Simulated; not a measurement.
CdAu: relaxation

The input file (plane waves):

```yaml
crystal:
  lattice:
    - [3.858579, 0.0, 0.0]
    - [0.0, 3.858579, 0.0]
    - [0.0, 0.0, 12.178918]
  atoms:
    - { symbol: Au, position: [0.0, 0.0, 0.0] }
    - { symbol: Au, position: [0.5, 0.0, 0.5] }
    - { symbol: Au, position: [0.5, 0.5, 0.0] }
    - { symbol: Au, position: [0.0, 0.5, 0.5] }
    - { symbol: Cd, position: [0.25, 0.25, 0.153] }
    - { symbol: Cd, position: [0.25, 0.25, 0.653] }
    - { symbol: Cd, position: [0.75, 0.75, 0.347] }
    - { symbol: Cd, position: [0.75, 0.75, 0.847] }
  symmetry: { tolerance: 0.0003 }
kpoints:
  mp_grid: { grid: [5, 5, 2], shift: [0, 0, 0] }
magnetization:
  spin_polarized: false
scf:
  occupations: { method: fermi_dirac }
hamiltonian:
  pseudopotentials: { kind: paw }
  xc: r2scan
basis:
  ecutwfc: 420
output:
  forces: true
  stress: true
  eigenvalues: true
relax:
  max_steps: 40
  cell: {}
```

The command:

```bash
dft run input.yaml --threads 1 --pin off --max-ram 2560MiB --backend cpu --events-out ev --progress --plain --runs-dir out
```

Origin of the cell: a known structure type with other elements, at an estimated volume, so it need not be a known compound.

The smearing width isn't typed, so it takes its default of 0.1 eV.

Output (shortened):

```
Warning: basis.ecutwfc = 420 eV is below the records' recommended 500 eV, and the density's cutoff is lower with it unless basis.ecutrho_ratio is high enough to keep the records' density cuto […]
Pseudopotentials: kind: paw
Pseudopotential: Au, paw, valence charge 19, recommended cutoff 500 eV (meta_gga), Au.paw
Pseudopotential: Cd, paw, valence charge 20, recommended cutoff 500 eV (meta_gga), Cd.paw
Functional definition: r2SCAN
  exchange = r2scan_x(k0 = k0, k1 = k1, a1 = a1)
  correlation = r2scan_c
Crystal: 8 atoms, lattice volume = 181.327 Å³
Basis set: ecut = 420 eV, 3553 PW (Γ), exchange–correlation on 108×108×360 points (64 copies of the dense FFT grid, shifted against one another)
Bands: 94, of which v1, the nominal top of the filled ones, is band 78 counted from 1 (77 counted from 0)
Symmetry: 16 space group operations
[… 8 lines left out …]
Initial density: superposition of atomic densities (neutral atoms: chi_scale 0, normalization atom), corrected by the library's trained network
Functional: x = r2scan, c = r2scan; τ floored in thin density (d = 2e-4 eV/Å³)
SCF iter   1: F=—  HF=-85718.648380 eV  Δρ=9.18e-3  dr2=1.45e-1  dr2_τ=1.12e-1  defer=24
SCF iter   2: F=—  HF=-85718.737928 eV  Δρ=8.64e-3  dr2=1.20e-1  dr2_τ=1.81e-2  defer=63
SCF iter   3: F=—  HF=-85718.705895 eV  Δρ=1.13e-3  dr2=3.85e-3  dr2_τ=1.02e-4  defer=63
SCF iter   4: F=—  HF=-85718.708230 eV  Δρ=4.72e-4  dr2=4.02e-4  dr2_τ=3.40e-5  defer=63
SCF iter   5: F=—  HF=-85718.708630 eV  Δρ=2.29e-4  dr2=1.69e-4  dr2_τ=9.82e-6  defer=63
SCF iter   6: F=—  HF=-85718.708620 eV  Δρ=4.53e-5  dr2=6.34e-6  dr2_τ=2.28e-7  defer=63
SCF iter   7: F=—  HF=-85718.708552 eV  Δρ=1.14e-5  dr2=2.07e-7  dr2_τ=9.82e-9  defer=63
SCF iter   8: F=-85718.708553 eV  HF=-85718.708553 eV  Δρ=7.61e-6  dr2=8.69e-8  dr2_τ=5.46e-9
relax step   1: F+E_penalty+E_count = -85718.708553 eV  Δ(F+E_penalty+E_count) = +0.000e0 eV  max|allowed force component| = 9.084e0 eV/Å  Δτ_max = 0.0000 Å  P = +27.076 GPa  Ω = 181.327 Å³ […]
relax step   2: F+E_penalty+E_count = -85724.588441 eV  Δ(F+E_penalty+E_count) = -5.880e0 eV  max|allowed force component| = 2.994e0 eV/Å  Δτ_max = 0.1949 Å  P = +4.786 GPa  Ω = 190.993 Å³  e […]
relax step   3: F+E_penalty+E_count = -85725.999276 eV  Δ(F+E_penalty+E_count) = -1.411e0 eV  max|allowed force component| = 1.233e0 eV/Å  Δτ_max = 0.1945 Å  P = +6.201 GPa  Ω = 173.798 Å³  e […]
relax step   4: F+E_penalty+E_count = -85726.364593 eV  Δ(F+E_penalty+E_count) = -3.653e-1 eV  max|allowed force component| = 2.083e-2 eV/Å  Δτ_max = 0.1241 Å  P = -2.319 GPa  Ω = 186.849 Å³ […]
relax step   5: F+E_penalty+E_count = -85726.433901 eV  Δ(F+E_penalty+E_count) = -6.931e-2 eV  max|allowed force component| = 2.503e-2 eV/Å  Δτ_max = 0.0574 Å  P = -0.908 GPa  Ω = 180.457 Å³ […]
relax step   6: F+E_penalty+E_count = -85726.443524 eV  Δ(F+E_penalty+E_count) = -9.622e-3 eV  max|allowed force component| = 1.555e-2 eV/Å  Δτ_max = 0.0293 Å  P = +0.145 GPa  Ω = 176.915 Å³ […]
relax step   7: F+E_penalty+E_count = -85726.443504 eV  Δ(F+E_penalty+E_count) = +1.975e-5 eV  max|allowed force component| = 8.788e-3 eV/Å  Δτ_max = 0.0119 Å  P = -0.078 GPa  Ω = 177.835 Å³ […]
relax step   8: F+E_penalty+E_count = -85726.443669 eV  Δ(F+E_penalty+E_count) = -1.651e-4 eV  max|allowed force component| = 5.829e-4 eV/Å  Δτ_max = 0.0029 Å  P = -0.000 GPa  Ω = 177.753 Å³ […]
relax step   9: F+E_penalty+E_count = -85726.440140 eV  Δ(F+E_penalty+E_count) = +3.529e-3 eV  max|allowed force component| = 5.605e-4 eV/Å  Δτ_max = 0.0000 Å  P = -0.009 GPa  Ω = 177.753 Å³  stress off target by 1.30e-2 GPa […]
SCF 9 converged in 6 iterations: F = -85726.440140 eV  dr2 = 2.57e-11
basis re-selected at this cell: Δ(F+E_penalty+E_count) = +3.529e-3 eV, ΔP = -0.009 GPa vs the last step (what re-selecting the basis moved, of the pressure what is left beyond the Pulay corre […]
SCF converged after 6 iterations
Free energy (F): -85726.440140 eV
Harris-Foulkes:  -85726.440140 eV  (|F-HF|=4.37e-11)
Internal energy: -85726.364618 eV  (E = F + TS)
E sigma→0 (E₀):  -85726.402379 eV
Entropy (-TS):   -0.075522 eV (-9.440 meV/atom)
Fermi energy:    14.286519 eV
--- Per-component energies (eV) ---
  E_band       = -3055.597405
  E_kinetic    = 4442.658043
  E_local      = -21262.541936  (includes V_loc(G=0)·N_el)
  E_nonlocal   = 432.702329
  E_hartree    = 9564.809149
  E_xc         = -1546.664861
  E_vxc        = -2214.398462  (∫ρ·V_xc dr)
  E_paw        = -55343.505146  (= ΣΔE_a)
  E_vpaw       = -3738.645881  (= ΣTr[D̂ρ^β])
  E_aug_tail   = 0.005634  (compensation charges beyond the density's cutoff)
  E_vtau       = 155.004428  (kinetic-family band-sum trace: ∫τ·v_τ [+ j·A + Jᵃ·Aᵃ] dr)
  E_ewald      = -22010.863451
  E_core_change = -2.964378  (= ΣΔE_core)
  E_smearing   = -0.075522  (= −TS)
  Σ components = -85726.440140   (vs F -85726.440140, Δ=0.00e0)
--- Forces (eV/Å), atoms counted from 1 ---
  atom   1  Au     0.000000     0.000000    -0.000000
  atom   2  Au    -0.000000     0.000000     0.000000
  atom   3  Au     0.000000    -0.000000     0.000000
  atom   4  Au    -0.000000     0.000000    -0.000000
  atom   5  Cd     0.000000    -0.000000     0.000561
  atom   6  Cd     0.000000     0.000000     0.000561
  atom   7  Cd     0.000000     0.000000    -0.000561
  atom   8  Cd     0.000000     0.000000    -0.000561
  max |Σ_I F_I| component: 0.0 eV/Å
--- Stress (GPa, compression-positive) ---
       -0.012977      -0.000000       0.000000
       -0.000000      -0.012977       0.000000
        0.000000       0.000000      -0.001391
  P = ⅓ Tr σ = -0.0091 GPa (-0.091 kbar)
--- Relaxed structure (8 steps of the walk, 8 accepted, 1 SCFs on fresh bases) ---
  F+E_penalty+E_count = -85726.440140 eV   max|allowed force component| = 5.605e-4 eV/Å   (the final SCF, on the basis selected at the relaxed cell)
  cell:  # Å, volume = 177.7527 Å³
    - [3.817464, 0.0, 0.0]
    - [0.0, 3.817464, 0.0]
    - [0.0, 0.0, 12.197375]
  atoms:
    - { symbol: Au, position: [0.0, 0.0, -5.697e-19] }
    - { symbol: Au, position: [0.500000, 0.0, 0.5] }
    - { symbol: Au, position: [0.500000, 0.500000, -5.697e-19] }
    - { symbol: Au, position: [0.0, 0.500000, 0.5] }
    - { symbol: Cd, position: [0.250000, 0.250000, 0.201060] }
    - { symbol: Cd, position: [0.250000, 0.250000, 0.701060] }
    - { symbol: Cd, position: [0.750000, 0.750000, 0.298940] }
    - { symbol: Cd, position: [0.750000, 0.750000, 0.798940] }
```

Caveats: no spin-orbit coupling, though heavy elements are present; the cutoff lies below the datasets' advice; the given cell is far from equilibrium, with atoms too close or a volume far off; the k mesh is coarse if the cell is a metal; the relaxation held the start's symmetry, so the end may be a saddle point.

Time: 3.3 min on 1 thread of Arm Neoverse V2, with other jobs on the host, peak memory 0.74 GiB, from the program's own first density.
